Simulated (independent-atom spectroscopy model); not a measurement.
## Simulated characterisation of ScV₂Ga₄

Density 6.592 g/cm³ (from a DFT-relaxed cell); formula mass 426 g/mol; mass fractions Sc 10.6 %, V 23.9 %, Ga 65.5 %.

**X-ray fluorescence.** Calculated with the Sherman equation for a thick sample under monochromatic light: primary fluorescence only, ideal detector. Only a fixed set of main lines is modelled (Kα, Kβ; from Sc Lℓ, Lη, Lα, Lβ1-4,6,15, Lγ1-3; from Gd Mα and Mβ, which are rough), and Siegbahn partners within 80 eV are merged at their weighted mean. Lines under 1 keV or 0.3 % are left out.

Conditions: 22.163 keV photons, incidence 60°, take-off 40° from the surface.

```csv
energy (keV),assignment,relative intensity,depth (μm)
4.089,"Sc Kα1,2",0.64,3.0
4.950,"V Kα1,2",3.0,3.7
5.427,"V Kβ1,3",0.49,4.7
9.243,"Ga Kα1,2",100.0,10
10.263,"Ga Kβ1,3",17.6,13
```

The depth is the 1/e sampling depth of each line in this geometry.

**Core-loss edges.** Calculated core-loss signals from Born partial cross sections, each subshell integrated from its own tabulated edge; fine structure, white lines and giant resonances are missing. Listed are K, p, d and f edges from 35 to 3200 eV; where a pair is split by more than 0.35 of the window only the lower edge is given, and overlap of windows is ignored.

Conditions: 100 keV beam, collection semi-angle 50 mrad, window 200 eV.

| edge (eV) | assignment | relative intensity | cross section (b) |
| --- | --- | --- | --- |
| 37 | V M2,3 | 100.0 | 162000 |
| 100 | Ga M2,3 | 62.8 | 50900 |
| 399 | Sc L2,3 | 8.0 | 25800 |
| 512 | V L2,3 | 10.0 | 16200 |
| 1116 | Ga L2,3 | 4.1 | 3300 |

**X-ray optical constants.** Calculated from Henke scattering factors for independent atoms, n = 1 − δ + iβ; rough below about 100 eV and near edges. The attenuation length counts photoabsorption alone, and no critical angle is given where β exceeds 0.3 δ.

```csv
hν (eV),δ,β,attenuation length (μm),critical angle (°)
91.84,3.095e-02,3.632e-02,0.0296,–
277,8.629e-03,4.958e-03,0.0718,–
349,5.792e-03,2.665e-03,0.106,–
392.4,4.060e-03,1.900e-03,0.132,–
1060,7.263e-04,1.732e-04,0.537,2.18
1710,4.008e-04,1.146e-04,0.503,1.62
2984.3,1.364e-04,1.548e-05,2.14,0.946
9251.7,1.384e-05,5.406e-07,19.7,0.301
14800,5.638e-06,3.160e-07,21.1,0.192
```

The total electron density is 1.78 per Å³.

**Photoelectron survey.** Peak areas are calculated for a homogeneous solid (computed cross sections, dipole angular factors, TPP-2M paths, tabulated binding energies of the elements, no chemical shifts). The TPP-2M gap parameter is set to 0, which shortens the paths if the solid is an insulator. At this photon energy non-dipole terms are ignored and TPP-2M is extrapolated. Listed are full shells bound by more than 14 eV, with kinetic energy above 150 eV and area above 1 % of the strongest (a doublet is listed only if both partners pass the cuts on binding and kinetic energy, and then whole if its stronger partner passes 1 %); Auger lines and the 2s levels of N, O and F are left out, and shallow levels are bands in real solids.

Conditions: photon energy 9251.7 eV, 60° between source and analyser.

| binding energy (eV) | assignment | relative intensity |
| --- | --- | --- |
| 66.3 | V 3s | 2.1 |
| 100.0 | Ga 3p3/2 | 5.6 |
| 103.5 | Ga 3p1/2 | 3.1 |
| 159.5 | Ga 3s | 11.8 |
| 398.7 | Sc 2p3/2 | 1.2 |
| 403.6 | Sc 2p1/2 | 0.63 |
| 498.0 | Sc 2s | 5.2 |
| 512.1 | V 2p3/2 | 4.0 |
| 519.8 | V 2p1/2 | 2.1 |
| 626.7 | V 2s | 14.2 |
| 1116.4 | Ga 2p3/2 | 38.4 |
| 1143.2 | Ga 2p1/2 | 21.1 |
| 1299.0 | Ga 2s | 70.8 |
| 4492.0 | Sc 1s | 44.0 |
| 5465.0 | V 1s | 100.0 |
